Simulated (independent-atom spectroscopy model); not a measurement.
# NdGeRh: electron backscattering and penetration

Material: NdGeRh, density 8.917 g/cm³ (from a DFT-relaxed cell). Monte Carlo simulation with 6000 electron tracks, free-atom Dirac elastic cross sections and the Joy-Luo stopping power; no straggling, secondaries or channelling.

Beam tilt 30° from the normal.

```csv
beam (keV),backscatter coefficient,mean exit energy / beam energy,depth holding 99 % of tracks (nm),median deposition depth (nm),radius holding 90 % of exits (nm)
7,0.43,0.74,200,55,110
10,0.42,0.75,340,98,190
25,0.43,0.75,1500,420,830
```

Run: 1.6 s of CPU time on 1 thread of Intel(R) Xeon(R) Processor @ 2.60GHz (shared host), peak memory 0.87 GiB.
